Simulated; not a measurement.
## PaHg3 (AuCu3-type structure)

The computed numbers are results of PBEsol, scalar-relativistic (collinear spin) in a plane-wave PAW code at 420 eV, 8×8×8 k-mesh, Gaussian smearing of 0.05 eV; PAW files: the program's generated set soft_2.

```
Pa Hg
1.0
     4.54101    0.00000    0.00000
     0.00000    4.54101    0.00000
     0.00000    0.00000    4.54101
Pa Hg
1 3
Direct
  0.00000 0.00000 0.00000
  0.00000 0.50000 0.50000
  0.50000 0.50000 0.00000
  0.50000 0.00000 0.50000
```

The start was a prototype's sites filled with these elements, not a measured cell.

Magnetic state: ferromagnetic, site spin moments Pa 0.76 μB.

The cell has space group Pm-3m (read at 0.01 Å). In it the stress is 0.08, 0.08, 0.08, 0.00, 0.00, 0.00 GPa and the largest force component 0.000 eV/Å. Each change below starts from this cell, without further relaxation. Stress is in GPa, positive in compression, in the order xx, yy, zz, yz, xz, xy; energies are counted from the cell above and are free energies with the smearing's entropy, which match forces and stress in a metal.

What happens when atom 1 (Pa) is moved by 0.12 Å along x?

The energy changes by 26.4 meV per cell, and the force on it along the shift is -0.453 eV/Å (−F/u = 3.78 eV/Å²). Stress: 0.29, 0.32, 0.32, 0.00, 0.00, 0.00. Spin moments: Pa 0.72 μB.
```tsv
atom	Fx (eV/Å)	Fy	Fz
Pa1	-0.453	0.000	0.000
Hg2	-0.080	0.000	0.000
Hg3	0.266	0.000	0.000
Hg4	0.266	0.000	0.000
```
In a harmonic crystal the energy would rise by −½F·u = ½ × 3.78 × 0.12² eV = 27.2 meV, close to the run's value; the rest is anharmonic or numerical.

What stress follows from an engineering strain of 3 % in yz, atoms carried along?

0.14, 0.19, 0.19, -1.28, 0.00, 0.00 GPa; the energy changes by 11.3 meV per cell.
The change of the stress over the strain gives a clamped-atom stiffness of about 43 GPa for this component.
In a harmonic crystal the energy would rise by V(½Cε² − σ₀ε), with σ₀ the stress of the unstrained cell, = 11.2 meV, which matches.

Spin–orbit coupling, which matters for such heavy elements, is left out. The run wasn't fully tested for a lower electronic state. Site moments are of spin, integrated over atomic spheres. Only parallel moments were tried, so the real magnetic order may be another.

Cost: 3 timed runs behind this (inputs of 4 atoms) took 20 to 32 s of wall time each, on 4 threads (processor not recorded). The program was a development build.
